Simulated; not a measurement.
The relaxed structure here is a generated cell of TiC: the first start was made by placing the elements on the sites of a structure type, and the end was not matched to a known phase here, so it may be hypothetical. Known forms of TiC include space group No. 225.

A relaxed structure of TiC. Space group C2/m (No. 12). Level of theory: r2SCAN (plane waves to 500 eV, PAW, scalar-relativistic).

Space group C2/m (No. 12); a = 10.283 Å, b = 5.627 Å, c = 3.090 Å, α = γ = 90.00°, β = 90.42°

```
atom  site  symmetry       x       y       z
----  ----  --------  ------  ------  ------
C       2d       2/m  0.0000  0.5000  0.5000
C       2c       2/m  0.5000  0.5000  0.5000
C       4i         m  0.2870  0.0000  0.2401
Ti      8j         1  0.1286  0.2530  0.2634
```
(The calculation used a cell of 8 atoms; values per cell refer to that cell.)

```yaml
volume_per_atom: 11.17 Å³
density: 4.45 g/cm³
band_gap: zero (metallic)
Density of states at the Fermi level: about 0.22 states/eV/atom (0.05 eV Fermi–Dirac broadening, 10×10×15 k-mesh)
shortest_distances: C–Ti 2.06 Å; C–C 2.33 Å; Ti–Ti 2.78 Å
k-mesh: 10×10×15
```

Band energies at high-symmetry points (eV from the Fermi level; labels of this space group; no spin-orbit coupling), from −5 eV up to 2.3 eV:

```
point                                                                                              energies
-----  ----------------------------------------------------------------------------------------------------
Γ       -4.80 -4.51 -3.33 -3.00 -2.78 -2.46 -1.95 -1.39 -1.37 -1.32 0.31 0.60 0.68 1.36 1.58 1.81 2.02 2.08
C      -4.71 -3.79 -2.99 -2.73 -2.62 -2.56 -2.39 -1.67 -1.57 -1.02 -0.50 0.18 0.66 1.03 1.23 1.40 1.82 2.17
C2     -4.71 -3.79 -2.99 -2.73 -2.62 -2.56 -2.39 -1.67 -1.57 -1.02 -0.50 0.18 0.66 1.03 1.23 1.40 1.82 2.17
Y2          -4.09 -3.25 -3.15 -2.88 -2.86 -2.62 -1.99 -1.52 -1.45 -1.12 -1.08 0.78 0.88 1.15 1.28 1.35 1.93
M2                         -4.60 -4.37 -4.24 -4.13 -3.44 -3.34 -3.05 -2.19 -1.62 -1.13 -0.73 0.33 0.64 1.43
D                     -4.69 -4.48 -4.22 -3.80 -3.71 -3.12 -3.00 -2.08 -2.03 -1.63 -0.82 0.19 0.60 1.31 1.48
D2                    -4.69 -4.48 -4.22 -3.80 -3.71 -3.12 -3.00 -2.08 -2.03 -1.63 -0.82 0.19 0.60 1.31 1.48
A                -4.84 -4.81 -4.06 -3.94 -3.37 -3.07 -2.74 -2.73 -2.55 -1.37 -0.50 0.20 1.51 2.04 2.21 2.27
```

No spin polarisation in the result.

The run could not lose the symmetry of its start: the end is stationary, and may be a saddle point rather than a minimum.

It was reached from a disturbed copy of a Pmma (No. 51) cell, against which it lies -0.16 eV/atom.
